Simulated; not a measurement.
Level of theory: DFT, PBEsol, scalar-relativistic, no spin polarisation; plane waves to 600 eV with PAW datasets, Γ-centred 10×10×10 mesh, 0.05 eV Gaussian smearing. The datasets are the program's generated set soft_2.

A crystal of composition XGa3, relaxed at this level of theory, gives this pattern between 10° and 80°.

Cu Kα1 powder pattern (kinematic, no thermal factors).
```
2θ (°)  relative intensity
 21.01                   9
 21.62                  33
 26.80                  10
 34.30                 100
 37.18                   9
 38.27                  37
 42.77                  14
 44.05                   6
 44.37                  11
 51.20                   4
 54.42                   6
 55.23                  13
 57.94                   3
 58.72                  21
 59.75                   2
 60.00                   2
 62.43                   2
 66.65                  29
 68.47                   2
 71.58                   3
 72.28                  12
 72.88                  11
 73.43                   3
 78.64                   2
 79.23                   1
```

Task: Which lattice and cell does the pattern come from?

Result: Tetragonal, space group I4/mmm (No. 139), a = 4.700 Å, b = 4.700 Å, c = 8.450 Å, α = 90.00°, β = 90.00°, γ = 90.00°. The line positions fix the lattice at most, not the space group, and lines under 1 % of the strongest aren't listed; this is the group of the computed cell.

The calculation on XGa3, where X is one element, gave:

```
Band gap                                              : zero (metallic)
Density of states at the Fermi level                  : 0.46 states/(eV·atom)
f electrons (orthogonalised atomic orbitals)          : X 0.55
Formation energy from the elements (0 K, uncorrected) : -0.27 eV/atom
```

Sites: X on 2a, Ga on 2b, Ga on 4d.

Task: Which element is X?
A. Ac
B. Pa
C. Ra
D. Th

Result: A. X is Ac, so the compound is AcGa3.

The start was a prototype's sites filled with these elements, not a measured cell.

These numbers lack spin–orbit coupling.

The PBEsol single point behind this (4 atoms in its input) needed 40 s of wall time on 4 threads (processor not recorded). The program was a development build.
